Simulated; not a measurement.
Input:

LaBi (rock salt, Fm-3m), a = b = c = 6.661 Å, α = β = γ = 90.00°; the cell used has 2 atoms.

This is the PBE-relaxed structure.

### Question
All from the unnamed program at the PBE level (PAW), unless another level is named. Estimate the zero-point energy.

### Answer
15.5 meV/atom.

### Question
Give the Poisson's ratio.

### Answer
0.27.

The first step of the workflow began from a Materials Project structure, measured or hypothetical; the Crystallography Open Database files this formula in space group No. 225, but the cells were not matched. Its standing as an ambient phase is unchecked. Symmetry was held in the PBE relaxation; phonons on a q-mesh show no instability. Spin–orbit coupling is left out wherever it is not named.

Potentials: the later of the program's two PAW sets.
